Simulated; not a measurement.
## Is this Zn₂O₃ stable against decomposition?

Method: DFT PBE, scalar-relativistic, plane waves, PAW. All cells share a 420 eV cutoff and Γ-centred k meshes spaced at most about 0.3 Å⁻¹ (about 0.25 or finer for metals, 2π included). Spin is collinear in cells that carry moments; the others ran without spin or lost their moments.

The zero of energy is the elements' standard structures at the same level (O₂ as a molecule); no fitted shifts are applied.

These are static total energies at zero pressure. The magnetic state reached may not be the lowest.

The competitors are the elements and 3 reference phases of this chemical system (from databases or known types: Zn5O12, ZnO, ZnO2), relaxed at the same level; other known phases may be missing.

The candidate was reached from: Tl2F3 type (Pm-3m).

```
Zn O
1.0
     3.81331    0.00000    0.00000
     0.00000    3.81331    0.00000
     0.00000    0.00000    3.81331
Zn O
2 3
Direct
  0.50000 0.50000 0.50000
  0.00000 0.00000 0.00000
  0.50000 0.00000 0.00000
  0.00000 0.50000 0.00000
  0.00000 0.00000 0.50000
```

**Question.** Into what would it decompose?

**Answer.** Its formation energy is -0.176 eV/atom. The lowest competing mixture at this composition is this:

| phase | space group | source | share of atoms | ΔE_f (eV/atom) |
| --- | --- | --- | --- | --- |
| O₂ gas | - | element | 0.2000 | 0.000 |
| ZnO | P6_3mc (No. 186) | Materials Project | 0.8000 | -1.424 |

The mixture lies at -1.139 eV/atom, and the candidate lies 0.96 eV/atom above it. The candidate matches no cell in the subsets of the Crystallography Open Database and the Materials Project at hand. Such a cell could exist only far from equilibrium. It carries parallel moments up to 0.2 μB.
